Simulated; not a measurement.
The cell whose phonons are given is a generated cell of K: the first start was made by placing the elements on the sites of a structure type, and the end was not matched to a known phase here, so it may be hypothetical. Known forms of K include space group No. 229.

Phonons of a relaxed structure of K by density-functional perturbation theory (low response-accuracy setting, no LO–TO term) at Γ and zone-boundary points with q components 0 or ½ of the primitive reciprocal vectors. These are PBEsol (plane waves to 420 eV, PAW, scalar-relativistic) values and carry that method's errors. Γ-centred k-mesh 6×6×6, Fermi–Dirac smearing 0.05 eV. The values are rounded to 5 cm⁻¹; in metals and narrow-gap cells they move by 10 % and more with mesh and smearing.

```yaml
crystal:
  lattice:
    - [8.33260, 0.00000, 0.00000]
    - [0.00000, 8.33260, 0.00000]
    - [0.00000, 0.00000, 8.33260]
  atoms:
    - { symbol: K, position: [0.15293, 0.15293, 0.15293] }
    - { symbol: K, position: [0.65293, 0.34707, 0.84707] }
    - { symbol: K, position: [0.84707, 0.65293, 0.34707] }
    - { symbol: K, position: [0.34707, 0.84707, 0.65293] }
    - { symbol: K, position: [0.84707, 0.84707, 0.84707] }
    - { symbol: K, position: [0.34707, 0.65293, 0.15293] }
    - { symbol: K, position: [0.15293, 0.34707, 0.65293] }
    - { symbol: K, position: [0.65293, 0.15293, 0.34707] }
```

Space group Pa-3 (No. 205).

| q | wavenumbers (cm⁻¹; i marks imaginary) |
|---|---|
| Γ | 0 (×3), 20 (×2), 30 (×6), 55, 65 (×6), 75 (×3), 80 (×3) |
| X (½, 0, 0) | 15 (×4), 20 (×2), 35 (×2), 45 (×2), 50 (×4), 60 (×2), 70 (×4), 75 (×2), 80 (×2) |
| M (½, ½, 0) | 20 (×4), 40 (×4), 50 (×4), 55 (×4), 65 (×4), 80 (×4) |
| R (½, ½, ½) | 35 (×4), 40 (×8), 55 (×4), 65 (×4), 75 (×4) |

Question: What do these wavenumbers say about the structure?

Answer: No instability shows at these points (nothing beyond 15i cm⁻¹, the threshold used here). Other wavevectors were not sampled, so this does not prove stability.

No spin polarisation in the result.
